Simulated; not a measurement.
VAs4Si2:
```
CELL_PARAMETERS angstrom
      3.64245     0.00000     0.00000
     -1.82123     3.15446     0.00000
      0.00000     0.00000    46.00000
ATOMIC_POSITIONS crystal
  As 0.33333 0.66667 0.39341
  Si 0.66667 0.33333 0.41748
  As 0.66667 0.33333 0.46878
  V  0.00000 0.00000 0.50000
  As 0.66667 0.33333 0.53122
  Si 0.66667 0.33333 0.58252
  As 0.33333 0.66667 0.60659
```
The run is spin-polarised; directions of the spins, atom by atom: 0 0 0 ↑ 0 0 0.
The layer is periodic in x and y and isolated along z.

In-plane strain on the PBE-relaxed layer, atoms relaxed; plane-wave PAW PBE. Strained cells keep their symmetry and size, so buckling under compression is not allowed; words on stability below refer to the unstrained layer.

```csv
strain x / y (%),ΔE (meV/atom),tension xx (N/m),tension yy (N/m),thickness (Å)
-4 / -4,…,…,…,…
-2 / -2,9.2,-4.65,-4.65,9.89
-1 / 0,0.9,-1.73,-0.48,9.83
0 / 0,0.0,0.00,0.00,9.81
1 / 0,0.8,1.64,0.48,9.79
2 / 2,…,…,…,…
4 / 4,33.0,7.44,7.44,9.67
```

Question: Some entries are withheld; supply them.

Answer: 
- 2 / 2, ΔE (meV/atom): 8.6
- 2 / 2, tension xx (N/m): 4.02
- 2 / 2, tension yy (N/m): 4.02
- 2 / 2, thickness (Å): 9.73
- -4 / -4, ΔE (meV/atom): 37.7
- -4 / -4, tension xx (N/m): -9.87
- -4 / -4, tension yy (N/m): -9.87
- -4 / -4, thickness (Å): 9.98

Space group P-6m2 (MA2Z4 (prismatic core, outer Z over the empty site)-type). The layer was typed in or built on a layer type; whether it exists free-standing was not checked. Symmetry was held in the PBE relaxation; whether a distortion lowers the energy is not shown. Magnetic state: ferromagnetic, chosen from 2 collinear starts compared on coarse meshes (ties went to the first, and starts can fall back to one state), not a proven ground state.

Potentials: the later of the program's two PAW sets.
